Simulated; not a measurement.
SnS2 in space group I-42d (No. 122; Sn on 4a, S on 8d) at seven volumes, PBEsol (plane waves, PAW), shape and atoms relaxed at each. One row is withheld.

```
V (Å³/atom)  P (GPa)  gap on the k-mesh (eV)
-----------  -------  ----------------------
25.246          1.16                    1.49
26.078          0.63                    1.57
26.910          0.29                    1.66
27.743          0.00                    1.74
28.575             ?                       ?
29.407         -0.54                    1.86
30.239         -0.77                    1.89
```

Q: Fit the shown pressures and predict the withheld one.

A: P = (3/2)B₀(x^(7/2) − x^(5/2))[1 + (3/4)(B′ − 4)(x − 1)] with x = (V₀/V)^(2/3). Least squares on the six rows gives V₀ = 27.651 Å³/atom, B₀ = 10.2 GPa, B′ = 4.34. At V = 28.575, x = 0.9783 and P = -0.31 GPa. The run itself gave -0.29 GPa.

Q: Do the same for the gap.

A: A parabola in y = ln(V/V₀) gives E_g = 1.73 + (2.3)y + (-5)y² eV; at y = 0.0329 that is 1.80 eV. The run gave 1.81 eV.

The first step of the workflow began from a Materials Project structure, measured or hypothetical; the Crystallography Open Database copy checked does not list it. It is not the phase usual at ambient conditions (space group No. 164). The cell was relaxed with PBEsol under the symmetry of its start; whether a distortion lowers the energy is not shown. Scalar-relativistic: spin–orbit coupling is off unless named, which matters more the heavier the elements.

Potentials: the later of the program's two PAW sets.
